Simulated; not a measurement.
An unnamed-code run. Input:

Unnamed-code input:
```yaml
crystal:
  lattice:
    - [2.7706699191, 0.0, 0.0]
    - [0.0, 2.7706699191, 0.0]
    - [0.0, 0.0, 16.335167501]
  atoms:
    - { symbol: Fe, position: [0.0, 0.0, 0.4134087994] }
    - { symbol: Fe, position: [0.0, 0.0, 0.0865912006] }
    - { symbol: Fe, position: [0.0, 0.0, 0.25] }
    - { symbol: Fe, position: [0.5, 0.5, 0.0] }
    - { symbol: Si, position: [0.5, 0.5, 0.1660415129] }
    - { symbol: Si, position: [0.5, 0.5, 0.3339584871] }
    - { symbol: Fe, position: [0.0, 0.0, 0.9134087994] }
    - { symbol: Fe, position: [0.0, 0.0, 0.5865912006] }
    - { symbol: Fe, position: [0.0, 0.0, 0.75] }
    - { symbol: Fe, position: [0.5, 0.5, 0.5] }
    - { symbol: Si, position: [0.5, 0.5, 0.6660415129] }
    - { symbol: Si, position: [0.5, 0.5, 0.8339584871] }
    # started spin-polarised from site moments (not listed); ended antiferromagnetic
kpoints:
  mp_grid: { grid: [15, 15, 3] }
  band_path:
    path:
      - [[0.0, 0.0, 0.0], [0.0, 0.5, 0.0], [0.5, 0.5, 0.0], [0.0, 0.0, 0.0], [0.0, 0.0, 0.5], [0.0, 0.5, 0.5], [0.5, 0.5, 0.5], [0.0, 0.0, 0.5]]  # Γ-X-M-Γ-Z-R-A-Z
      - [[0.0, 0.5, 0.0], [0.0, 0.5, 0.5]]  # X-R
      - [[0.5, 0.5, 0.0], [0.5, 0.5, 0.5]]  # M-A
    npoints: 12
basis: { xc_grid: 2 }
hamiltonian:
  xc: pbesol
  pseudopotentials: { kind: paw }
magnetization: { spin_polarized: true }
scf:
  n_extra_bands: 29
  convergence: { dr2_threshold: 0.0000000001 }
  occupations: { method: gaussian, width: 0.05 }
checkpoint: { write: metal.run }
output:
  forces: true
  stress: true
  eigenvalues: true
  cutoff_correction: 700 eV
  dos:
    e_range: [-15.0, 12.0]
    de: 0.05
    nscf_kmesh: { grid: [22, 22, 4] }
    projected: { site_lists: { cell: [Fe, Si] } }
```

Output (shortened):

```
Pseudopotentials: kind: paw
Pseudopotential: Fe, paw, valence charge 16
Pseudopotential: Si, paw, valence charge 4
Functional definition: PBEsol
Crystal: 12 atoms, lattice volume = 125.399 Å³
Basis set: ecut = 420 eV, 2483 PW (Γ), exchange–correlation on 40×40×240 points (8 copies of the dense FFT grid, shifted against one another)
Bands: 101, of which v1, the nominal top of the filled ones, is band 72 counted from 1 (71 counted from 0)
Symmetry: 16 space group operations
Space group: P4/mmm (ITA 123), of the structure as read, at distance tolerance 5.0e-5 Å
k-points: 72 of 675
PAW frozen core: Fe, regenerated for the run's functional, and the local potential with it
PAW frozen core: Si, regenerated for the run's functional, and the local potential with it
Initial density: superposition of atomic densities (chi_scale 0.1, normalization cell)
Starting magnetic order: antiferromagnet; a translation exchanges its spin sublattices: spin-degenerate at every k-point
Initial wavefunctions: pseudopotential atomic-orbital guess
Eigensolver: davidson
Functional: x = pbesol(κ = 0.804, μ = 0.12345679012345678), c = pbesol(β = 0.046)
spin-down is spin-up translated by (0, 0, 0.5) …
Mixer restart at iter 1: flushing history
all-band conjugate gradients solve this SCF's bands
spin=Collinear: Kerker preconditioning applied to the charge; magnetization (m = ρ↑ − ρ↓) channel mixes plain (no charge-response kernel on spin).
SCF 1 converged in 20 iterations: F = -38081.764669 eV  dr2 = 4.13e-11
spin-down is spin-up translated by (0, 0, 0.5) …
spin-down is spin-up translated by (0, 0, 0.5) …
SCF converged after 20 iterations
Magnetization: 0.0000 μB (72.0000 up, 72.0000 down)
Absolute magnetization: 10.0108 μB (∫|ρ↑−ρ↓|, with the PAW one-centre terms)
Spin contamination: 4.6821 ħ² per cell (⟨S²⟩ above its minimum at these occupations)
Per-site moments (μB) at R_I (Å): [(-1.031726523857906, 0.9693907455833167), (1.0317265238579059, 0.9693907455833166), (1.9091625756382327e-16, 0.9864920192303888), (2.6501784072856296, 0.9967714533068103), (-0.0219829862139376, 0.9693907455833166), …
Free energy (F): -38081.764669 eV
Harris-Foulkes:  -38081.764669 eV  (|F-HF|=4.37e-11)
Internal energy: -38081.758336 eV  (E = F + TS)
E sigma→0 (E₀):  -38081.761503 eV
Entropy (-TS):   -0.006334 eV (-0.528 meV/atom)
Estimated correction to a cutoff of 700 eV: -0.023512 eV
Fermi energy:    18.704086 eV
--- Per-component energies (eV) ---
  E_band       = -1490.784450
  E_kinetic    = 3038.386576
  E_local      = -20480.352361  (includes V_loc(G=0)·N_el)
  E_nonlocal   = 1834.419104
  E_hartree    = 8964.194344
  E_xc         = -1180.482503
  E_vxc        = -1431.837276  (∫ρ·V_xc dr)
  E_paw        = -12668.535066  (= ΣΔE_a)
  E_vpaw       = -2379.796399  (= ΣTr[D̂ρ^β])
  E_aug_tail   = 0.007133  (compensation charges beyond the density's cutoff)
  E_ewald      = -17590.955419
  E_core_change = 1.559856  (= ΣΔE_core)
  E_smearing   = -0.006334  (= −TS)
  E_closure    = 0.000000  (closes the sum)
  Σ components = -38081.764669   (vs F -38081.764669, Δ=0.00e0)
--- Forces (eV/Å), atoms counted from 1 ---
  atom   1  Fe     0.00000000     0.00000000     0.00000982
  atom   2  Fe     0.00000000     0.00000000    -0.00000982
  atom   3  Fe     0.00000000     0.00000000     0.00000000
  atom   4  Fe     0.00000000     0.00000000     0.00000000
  atom   5  Si     0.00000000     0.00000000    -0.00020959
  atom   6  Si     0.00000000     0.00000000     0.00020959
  atom   7  Fe     0.00000000     0.00000000     0.00000982
  atom   8  Fe     0.00000000     0.00000000    -0.00000982
  atom   9  Fe     0.00000000     0.00000000     0.00000000
  atom  10  Fe     0.00000000     0.00000000     0.00000000
  atom  11  Si     0.00000000     0.00000000    -0.00020959
  atom  12  Si     0.00000000     0.00000000     0.00020959
  max |Σ_I F_I| component: 0.0 eV/Å
--- Stress (GPa, compression-positive) ---
       -0.000398       0.000000       0.000000
        0.000000      -0.000398       0.000000
        0.000000       0.000000       0.005631
  P = ⅓ Tr σ = 0.0016 GPa (0.016 kbar)
  The stress holds the Pulay correction. Without it, at fixed plane waves, as pw.x and ABINIT print it: P = -0.0924 GPa
  The stress includes an estimate of the error left by incomplete SCF convergence (largest component 0.0000 GPa).
--- Band table (eV; the first three rows and the last of 144) ---
  k-point 0 ↑: bands = ["-69.6872", "-68.2893", "-68.2891", "-67.6888", "-67.6888", "-67.0800", "-67.0686", "-66.5843", "-35.9683", "-35.7836", "-35.7836", "-34.5132", "-34.4765", "-34.4765", "-34.4673", "-34.4673", "-34.4661", "-33.9328", "-33.9325", …
  k-point 1 ↑: bands = ["-69.6872", "-68.2893", "-68.2891", "-67.6888", "-67.6888", "-67.0800", "-67.0686", "-66.5843", "-35.9683", "-35.7836", "-35.7836", "-34.5132", "-34.4765", "-34.4765", "-34.4673", "-34.4673", "-34.4661", "-33.9327", "-33.9325", …
  k-point 2 ↑: bands = ["-69.6868", "-68.2891", "-68.2887", "-67.6884", "-67.6884", "-67.0793", "-67.0682", "-66.5843", "-35.9684", "-35.7877", "-35.7828", "-34.5119", "-34.4806", "-34.4762", "-34.4716", "-34.4674", "-34.4653", "-33.9323", "-33.9320", …
  k-point 71 ↓: bands = ["-69.6701", "-68.2763", "-68.2735", "-67.6726", "-67.6726", "-67.0552", "-67.0523", "-66.5765", "-35.9431", "-35.8683", "-35.8681", "-34.5580", "-34.5575", "-34.5387", "-34.5376", "-34.4935", "-34.4602", "-33.9836", "-33.9836", …
  band table: 101 of 101 bands, residual norms ≤ 1.0e-3 eV
```

Cost: about 7 core-minutes (a rough figure) on shared cores.

The workflow started from a Materials Project entry (that database holds measured and hypothetical structures alike); the Crystallography Open Database copy checked does not list it. Whether it is the stable phase at ambient conditions was not checked. Symmetry was held in the PBEsol relaxation, as lowered by the spin order; its stability against distortions is not shown here. Magnetic state: antiferromagnetic, chosen from 5 collinear starts compared on coarse meshes (ties went to the first, and starts can fall back to one state), not a proven ground state. Point labels follow the run's magnetic cell, doubled along c.

Potentials: the later of the program's two PAW sets.

The unnamed code is a plane-wave DFT program.
